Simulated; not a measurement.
MnN4Si2:
```xyz
14
Lattice="2.9131 0.0000 0.0000 0.0000 5.0239 0.0000 0.0000 0.0000 40.0000" Properties=species:S:1:pos:R:3 pbc="T T F"
N      1.4565     0.8531    23.3200
Si     0.0000     1.6881    22.8045
N      0.0000     1.6777    21.0580
Mn     0.0000     0.0000    20.0000
N      1.4565     0.8342    18.9420
Si     1.4565     0.8239    17.1955
N      0.0000     1.6589    16.6800
N      0.0000     3.3650    23.3200
Si     1.4565     4.2000    22.8045
N      1.4565     4.1897    21.0580
Mn     1.4565     2.5119    20.0000
N      0.0000     3.3461    18.9420
Si     0.0000     3.3358    17.1955
N      1.4565     4.1708    16.6800
```
The run is spin-polarised.
Free-standing layer in the xy plane with vacuum along z and no interaction between images.

Relaxed with PBE.

Question: All from PBE (plane waves, PAW), unless another level is named. Give the magnetic order.

Answer: antiferromagnetic.

Space group C2/m (MA2Z4 (octahedral core, outer Z over the far inner Z)-type). The layer was typed in or built on a layer type; whether it exists free-standing was not checked. The cell was relaxed with PBE under the symmetry of its start, as lowered by the spin order; whether a distortion lowers the energy is not shown. Magnetic state: antiferromagnetic, chosen from 3 collinear starts compared on coarse meshes (ties went to the first, and starts can fall back to one state), not a proven ground state. No Hubbard U is applied.

Potentials: the later of the program's two PAW sets.
